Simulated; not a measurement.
According to PBEsol (plane waves, PAW), Sb2Mo in the orthorhombic phase (Cmc2_1; Mo on 4a, Sb on 4a, Sb on 4a) relaxes to a = 3.377 Å, b = 12.798 Å, c = 5.894 Å. Its formation energy from the elements is 0.036 eV/atom, with no fitted shifts.

Electronic character: metallic (no gap).

The start of the workflow was typed in or built on a structure type; neither database checked (COD, Materials Project) lists it. Whether it is the stable phase at ambient conditions was not checked. The cell was relaxed with PBEsol under the symmetry of its start; whether a distortion lowers the energy is not shown. No spin polarisation was allowed. The volume moved by -18 % from the start of the relaxation. The references are the lowest solids computed at this level, not always the standard phases. Spin–orbit coupling is left out wherever it is not named.

Potentials: the earlier of the program's two PAW sets. The files were generated under PBE; for other functionals the program regenerates the frozen cores, and for LDA and PBEsol the local potential too.
